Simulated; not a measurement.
## TlCl (Pm-3m), tetragonal deformation path

Theory: DFT PBEsol, scalar-relativistic, plane waves, PAW. Settings: plane waves to 420 eV, k-mesh 8×8×8 (Γ-centred), Gaussian smearing 0.05 eV. Spin–orbit coupling is left out, which matters for the heavy elements here. No spin polarisation. Energies are free energies at this smearing, counted from the undisturbed cell; pressure is positive in compression.

The starting cell (as given, not relaxed at this level; it stands at -1.3 GPa):

```
Tl Cl
1.0
     3.83400    0.00000    0.00000
     0.00000    3.83400    0.00000
     0.00000    0.00000    3.83400
Tl Cl
1 1
Cartesian
  0.0000 0.0000 0.0000
  1.9170 1.9170 1.9170
```

At fixed volume and fractional coordinates, lengths along (0.000, 0.000, 1.000) are scaled against those across it; ρ is that ratio over its starting value.

```tsv
ρ	ΔE (meV/atom)
0.650	439.1
0.707	263.1
0.780	116.8
0.850	45.0
0.920	11.1
0.960	2.6
1.000	0.0
1.050	3.6
1.100	14.0
1.200	52.9
1.300	115.3
1.414	214.0
1.500	304.7
```

Predict the gap on the mesh (eV) at each point.

```csv
ρ,gap on the mesh (eV)
0.650,0.00
0.707,0.00
0.780,0.73
0.850,1.33
0.920,1.58
0.960,1.75
1.000,1.93
1.050,1.76
1.100,1.59
1.200,1.23
1.300,0.91
1.414,0.32
1.500,0.00
```
Where the gap reads zero the k-mesh, chosen for the insulator, is on the coarse side.

Time and hardware: 13 of the runs behind this (PBEsol single point; inputs of 2 atoms) took 1.4 to 2.7 s of wall time each (median 2.5 s), on one thread (processor not recorded). The program was a development build.
